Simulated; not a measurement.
AlN (rock salt, Fm-3m) at seven volumes, PBEsol (plane waves, PAW), scaled uniformly. One row is withheld.

```
V (Å³/atom)  P (GPa)  gap on the k-mesh (eV)
-----------  -------  ----------------------
7.530          29.83                    4.96
7.778          18.36                    5.02
8.027           8.49                    4.84
8.275          -0.01                    4.55
8.523          -7.34                    4.27
8.771              ?                       ?
9.020         -19.07                    3.75
```

Fit the shown pressures and predict the withheld one.

P = (3/2)B₀(x^(7/2) − x^(5/2))[1 + (3/4)(B′ − 4)(x − 1)] with x = (V₀/V)^(2/3). Least squares on the six rows gives V₀ = 8.275 Å³/atom, B₀ = 262 GPa, B′ = 3.96. At V = 8.771, x = 0.9619 and P = -13.59 GPa. The run itself gave -13.65 GPa.

Do the same for the gap.

A parabola in y = ln(V/V₀) gives E_g = 4.59 + (-7.5)y + (-30)y² eV; at y = 0.0582 that is 4.05 eV. The run gave 4.00 eV, so one smooth curve does not hold; the edges may move to other bands or points.

This is a known high-pressure phase of the composition, relaxed here at zero pressure, then scaled; all rows are static, without temperature. The cell was relaxed with PBEsol under the symmetry of its start; phonons on a q-mesh show no instability. That start was a looser orthorhombic structure, which turned into rock salt as it relaxed; the volume moved by -16 %.

Potentials: the later of the program's two PAW sets.
